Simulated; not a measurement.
## From formation energies to a reaction energy: Tl2S3

These are results of DFT PBE, scalar-relativistic, plane waves, PAW, not measurements. Settings: cutoff 420 eV, Γ-centred meshes spaced at most about 0.3 Å⁻¹, and about 0.25 Å⁻¹ or finer for metals (2π included), Gaussian smearing. No spin polarisation.

Formation energies are uncorrected and refer to the elements' standard structures at the same level.

These are static total energies at zero pressure. Weakly bound directions are ill-defined at this level, which has no dispersion term (Tl2S R3). Spin–orbit coupling, which can matter for Tl, is left out. The reference form of S is held partly by dispersion forces, which this level lacks.

A trial structure of Tl2S3 (reached from: Si2Rh3 type (P-3m1); relaxed: space group P-3m1 (No. 164), a = 4.828 Å, c = 6.205 Å) has a formation energy of 0.264 eV/atom. At its composition the lowest mixture among the elements and 4 reference phases computed alike (others may be missing) consists of these:

```tsv
phase	source	ΔE_f (eV/atom)
S (solid)	element	-0.001
Tl2S (R3)	Materials Project	-0.353
```

The lowest database cell of S (-0.001) lies slightly below the reference, hence the non-zero entry.

Problem. Write the balanced decomposition and find its energy per atom, per formula unit and per mole of formula units.

Solution. Balancing Tl and S gives Tl2S3 → 2 S + Tl2S. The left side holds 5 atoms, and the products take 2/5 (S) and 3/5 (Tl2S) of them. The mixture therefore lies at 2/5 × (-0.001) + 3/5 × (-0.353) = -0.212 eV/atom. The reaction energy is -0.212 − (0.264) = -0.476 eV/atom. Times 5 atoms that is -2.380 eV per Tl2S3, and times 96.485 it is -230 kJ per mole of Tl2S3. Decomposition is downhill, so the trial structure is unstable against this mixture.
